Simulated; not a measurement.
# Trial structures of K3AsF6

K3AsF6 was placed in 8 structures, taken from a database of computed structures, borrowed from other compounds or built from prototypes, and relaxed with PBEsol and then r2SCAN+rVV10 in a PAW code, symmetry kept. Energies are static, from a final single point; gaps are the least over its mesh and special points. Computed values for non-magnetic cells; some structures come from databases, others from prototypes and may be hypothetical.

| start | ends in | volume (Å³/atom) | energy, r2SCAN+rVV10 (meV/atom) | gap, r2SCAN+rVV10 (eV) | shaken (PBEsol) |
| --- | --- | --- | --- | --- | --- |
| Li3ErBr6 type (No. 5) | C2 | 21.54 | 70 | 5.08 | not tested |
| database cell P-1 (10 atoms) | R-3m | 26.47 | 132 | 4.54 | not tested |
| Na3AlF6 type (No. 148) | R-3 | 17.36 | 21 | 4.96 | not tested |
| database cell R-3m (10 atoms) | R-3m | 26.48 | 132 | 4.54 | not tested |
| database cell Fm-3m (10 atoms) | Fm-3m | 17.96 | 66 | 4.65 | not tested |
| K3RuF6 type (No. 139) | Fm-3m | 17.96 | 66 | 4.65 | not tested |
| Cs3YF6 type (No. 139) | I4/mmm | 19.33 | 132 | 3.44 | not tested |
| Na3GdBr6 type (No. 146) | R3 | 17.02 | 0 | 5.54 | not tested |

Energies count from the lowest cell; the last column tells what a randomly displaced small cell does when relaxed without symmetry, which tests only the distortions that fit it.

Of the symmetric cells the lowest is the one started from Na3GdBr6 type (No. 146), which ends in R3 (No. 146), 21 meV an atom below the next (Na3AlF6 type (No. 148)). Other structures, not tried here, could lie lower.

The start from database cell Fm-3m (10 atoms) relaxes into the same structure as K3RuF6 type (No. 139). The start from database cell P-1 (10 atoms) relaxes into the same structure as database cell R-3m (10 atoms).

The cells in order of energy (the first three):
- Na3GdBr6 type (No. 146): R3, 17.02 Å³ an atom. K is surrounded by 6 F at 2.64–2.74 Å; K is surrounded by 6 F at 2.53–2.64 Å; K is surrounded by 6 F at 2.54–2.75 Å; As is surrounded by 6 F at 1.88–2.23 Å; F is surrounded by 1 As at 2.23 Å and 3 K at 2.53–2.64 Å; F is surrounded by 1 As at 1.88 Å and 3 K at 2.64–2.75 Å.
- Na3AlF6 type (No. 148): R-3, 17.36 Å³ an atom. K is surrounded by 6 F at 2.55 Å; K is surrounded by 6 F at 2.62–2.85 Å; As is surrounded by 6 F at 2.05 Å; F is surrounded by 1 As at 2.05 Å and 3 K at 2.55–2.85 Å.
- K3RuF6 type (No. 139): Fm-3m, 17.96 Å³ an atom. K is surrounded by 12 F at 3.17 Å; K is surrounded by 6 F at 2.44 Å; As is surrounded by 6 F at 2.04 Å; F is surrounded by 1 As at 2.04 Å and 5 K at 2.44–3.17 Å.

The lowest symmetric cell:
```
K As F
1.0
     3.21868    1.85831    4.74337
    -3.21868    1.85831    4.74337
     0.00000   -3.71662    4.74337
K As F
3 1 6
Direct
  0.72241 0.72241 0.72241
  0.47704 0.47704 0.47704
  0.22993 0.22993 0.22993
  0.98392 0.98392 0.98392
  0.64033 0.86425 0.27713
  0.27713 0.64033 0.86425
  0.86425 0.27713 0.64033
  0.10775 0.82066 0.27138
  0.82066 0.27138 0.10775
  0.27138 0.10775 0.82066
```

The runs are scalar-relativistic, without spin-orbit coupling.

Wall time of the runs with 10 atoms in the input: r2SCAN+rVV10 single point (8 runs), 8.1 to 82 s each; PBEsol relaxation (8 runs), 6.8 s to 1.9 min each; r2SCAN+rVV10 relaxation (8 runs), 20 s to 3.5 min each. They ran on 4 threads of various AMD EPYC, Arm Neoverse and Intel Xeon processors. Launch command: `dft run input.yaml --threads 4 --pin off --max-ram 4608MiB --backend cpu --events-out ev --progress --plain --runs-dir out`. This isn't a like-for-like benchmark. The hosts were shared, so the times are rough. The program was a development build.
